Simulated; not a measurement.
# Profile along the Co–P line in Co2P (space group P-62m)

Co2P (space group P-62m)

```xyz
9
Lattice="5.6557 0.0000 0.0000 -2.8278 4.8979 0.0000 0.0000 0.0000 3.3597" Properties=species:S:1:pos:R:3 pbc="T T T"
Co     3.4012     0.0000     1.6799
Co     1.1272     1.9524     1.6799
Co    -1.7006     2.9455     1.6799
Co    -0.7309     1.2659     0.0000
Co     1.4617     0.0000     0.0000
Co     2.0970     3.6321     0.0000
P      0.0000     0.0000     1.6799
P      2.8278     1.6326     0.0000
P      0.0000     3.2653     0.0000
```

Fields along a shortest Co–P line of a (-1 1 0 0) plane (2.23 Å), from Co to P, interpolated on the slice's grid (step about 0.2 Å). Method: PBEsol (plane waves to 420 eV, PAW, scalar-relativistic). k mesh 10×10×14. Inside the PAW spheres the values are not all-electron values, and peaks at nuclei hang on which shells count as valence. Co2P was relaxed with its symmetry unable to fall. Relaxed Co2P ends ferromagnetic. This structure of Co2P comes from the Materials Project and wasn't matched to a measured cell, so whether it has been observed is unchecked; the measured ambient cells at hand have space group No. 62. The magnetic order is the one the run started from; other orders were not tried.

```tsv
distance from Co (Å)	valence electron density (e/Å³)	spin density, up minus down (e/Å³)	electron localisation function	ELF of the up spins	ELF of the down spins
0.00	52.55	1.17	x	x	x
0.22	35.20	0.75	x	x	x
0.45	10.25	0.17	0.71	0.70	0.72
0.67	2.44	0.03	0.30	0.30	0.31
0.89	0.82	0.01	0.21	0.22	0.21
1.11	0.60	0.01	0.43	0.43	0.42
1.34	0.68	0.00	0.70	0.70	0.69
1.56	0.74	0.00	0.63	0.64	0.62
1.78	0.48	0.00	0.16	0.16	0.16
2.01	0.13	0.00	x	x	x
2.23	0.04	0.00	x	x	x
```

x: too close to a nucleus for the ELF to mean much.

Density on the Co–P line (2.23 Å) at its midpoint: 0.60 e/Å³. ELF at that point: 0.4. ELF maximum in the middle third of the Co–P line: 0.71, 1.4 Å from Co.
